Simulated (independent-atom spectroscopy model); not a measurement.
Calculated: specular X-ray reflectivity by Parratt recursion with Névot-Croce roughness and Henke factors; no beam divergence or background; θ is the grazing angle of incidence, not 2θ. Photon energy 17479.3 eV (λ = 0.7093 Å).

Question: A film of WS₂ lies on Si (density 2.33 g/cm³, roughness 0.78 nm). What thickness, density and surface roughness give this curve?

```
θ (°)  log₁₀ R
 0.06    -0.02
 0.07    -0.03
 0.08    -0.03
 0.09    -0.04
  0.1    -0.04
 0.11    -0.05
 0.12    -0.06
 0.13    -0.07
 0.14    -0.09
 0.15    -0.12
 0.16    -0.20
 0.17    -0.48
 0.18    -0.72
 0.19    -0.93
  0.2    -1.04
 0.21    -1.43
 0.22    -1.19
 0.23    -1.57
 0.24    -1.72
 0.25    -1.48
 0.26    -1.82
 0.27    -2.10
 0.28    -1.75
 0.29    -1.91
  0.3    -2.44
 0.31    -2.11
 0.32    -2.01
 0.33    -2.39
 0.34    -2.60
 0.35    -2.24
 0.36    -2.31
 0.37    -2.79
 0.38    -2.68
 0.39    -2.42
  0.4    -2.59
 0.41    -3.05
 0.42    -2.79
 0.43    -2.61
 0.44    -2.84
 0.45    -3.22
```

Answer: The curve was made with thickness 48.6 nm, density 7.2 g/cm³ and roughness 0.25 nm. In a fit the fringe spacing fixes the thickness, the fringe contrast, and the critical angle where the film's is the higher one, the density, and the decay at high angle the roughness. Three successive clear minima on this grid, from 0.34° to 0.41°, give λ/(2Δsin θ) ≈ 58 nm without a refraction correction.
